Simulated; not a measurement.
Consider the following.

TiNi₃:
Space group P6₃/mmc (No. 194); a = 5.0523 Å, b = 5.0523 Å, c = 8.2392 Å, α = 90.00°, β = 90.00°, γ = 120.00°

```json
[
 {"atom": "Ti", "site": "2c", "symmetry": "-6m2", "x": "0.3333", "y": "0.6667", "z": "0.2500"},
 {"atom": "Ti", "site": "2a", "symmetry": "-3m.", "x": "0.0000", "y": "0.0000", "z": "0.0000"},
 {"atom": "Ni", "site": "6g", "symmetry": ".2/m.", "x": "0.5000", "y": "0.5000", "z": "0.5000"},
 {"atom": "Ni", "site": "6h", "symmetry": "mm2", "x": "0.3444", "y": "0.1722", "z": "0.2500"}
]
```

This is the r²SCAN-relaxed structure.

Q: All from plane-wave PAW r²SCAN, unless another level is named. Estimate the formation energy from the elements (no fitted shifts).

A: -0.47 eV/atom.

Q: Next, the density of states at the Fermi level?

A: 0.17 states/eV per atom (mean over ±0.08 eV).

Space group P6_3/mmc. The workflow started from a Materials Project entry (that database holds measured and hypothetical structures alike); the Crystallography Open Database files this formula in space group No. 194, but the cells were not matched. Whether it is the stable phase at ambient conditions was not checked. The cell was relaxed with r²SCAN under the symmetry of its start; its stability against distortions is not shown here. The run is not spin-polarised. Axis ratios of metals converge slowly with the k-mesh, so a and c are less sure than the volume. The references are the lowest solids computed at this level, not always the standard phases.

Potentials: the later of the program's two PAW sets.
